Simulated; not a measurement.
BiSbPd2: what symmetry allows forces and stress to be

```yaml
crystal:
  lattice:
    - [4.10620, 0.00000, 0.00000]
    - [-2.05310, 3.55607, 0.00000]
    - [0.00000, 0.00000, 6.09086]
  atoms:
    - { symbol: Sb, position: [0.66667, 0.33333, 0.00000] }
    - { symbol: Bi, position: [0.00000, 0.00000, 0.50000] }
    - { symbol: Pd, position: [0.33333, 0.66667, 0.73167] }
    - { symbol: Pd, position: [0.33333, 0.66667, 0.26833] }
```

Computed with DFT PBEsol, scalar-relativistic, plane waves, PAW.

Settings: cutoff 420 eV, Γ-centred mesh 12×12×8 on the computed 4-atom cell, Gaussian smearing of 0.10 eV; no spin polarisation.

This distorted cell has space group P-6m2, with 12 operations.

Without a calculation: in which directions can each atom feel a force?

A force must be left unchanged by every operation that keeps its atom in place, so it lies in the space that those operations leave fixed. Atoms that the group maps onto each other feel forces of one size.
```tsv
atom	site symmetry	operations at the site	equivalent to atom	allowed force (Cartesian)
Sb1	-6m2	12	1	none
Bi2	-6m2	12	2	none
Pd3	3m.	6	3	along (0.00, 0.00, 1.00)
Pd4	3m.	6	3	along (0.00, 0.00, 1.00)
```

That leaves 1 independent force component of 12. A relaxation in this cell that keeps the symmetry moves the atoms in these directions alone.

And the stress tensor?

It must be invariant under the point group, which leaves 2 independent components: yz, xz, xy vanish; xx = yy.

Do the computed values obey this?

Yes. Forces (eV/Å):
```
Sb1  0.000  0.000  0.000
Bi2  0.000  0.000  0.000
Pd3  0.000  0.000  1.270
Pd4  0.000  0.000 -1.270
```

Stress (GPa, compression positive, xx yy zz yz xz xy): -1.73 -1.73 -6.59 0.00 0.00 0.00. The program imposes the same operations on density, forces and stress, so this confirms the analysis and is no independent test of the calculation.

Spin–orbit coupling is left out, which can shift energies with elements as heavy as these.

Cost: the PBEsol single point behind this (4 atoms in its input) took 13 s (wall time) on one thread (processor not recorded). The program was a development build.
